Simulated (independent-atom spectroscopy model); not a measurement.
# X-ray reflectivity of Sc / GaN

Simulated: specular X-ray reflectivity by Parratt recursion with Névot-Croce roughness and Henke factors; no beam divergence or background; θ is the grazing angle of incidence, not 2θ. Photon energy 6930.3 eV; layers from the top.

```tsv
layer	density (g/cm³)	thickness (nm)	roughness of its top (nm)
Sc	2.64	4.71	0.8
GaN	6.15	substrate	0.11
```

(θ (°), log₁₀ R): (0.100, -0.02), (0.150, -0.03), (0.200, -0.05), (0.250, -0.07), (0.300, -0.09), (0.350, -0.13), (0.400, -0.53), (0.450, -1.41), (0.500, -2.02), (0.550, -2.55), (0.600, -2.89), (0.650, -2.93), (0.700, -2.87), (0.750, -2.82), (0.800, -2.80), (0.850, -2.81), (0.900, -2.84), (0.950, -2.89), (1.000, -2.96), (1.050, -3.04), (1.100, -3.13), (1.150, -3.24), (1.200, -3.35), (1.250, -3.48), (1.300, -3.62), (1.350, -3.77), (1.400, -3.93), (1.450, -4.08), (1.500, -4.22), (1.550, -4.33), (1.600, -4.41), (1.650, -4.45), (1.700, -4.46), (1.750, -4.46), (1.800, -4.46), (1.850, -4.46), (1.900, -4.47), (1.950, -4.48), (2.000, -4.51), (2.050, -4.54), (2.100, -4.58), (2.150, -4.63), (2.200, -4.68), (2.250, -4.73), (2.300, -4.79), (2.350, -4.84), (2.400, -4.90), (2.450, -4.95), (2.500, -5.00), (2.550, -5.04)

The reflectivity stays below one half from 0.4° on. Away from its ends the grid shows 1 minimum deeper than 0.02 in log₁₀ R, and log₁₀ R is -5.0 at 2.55°.
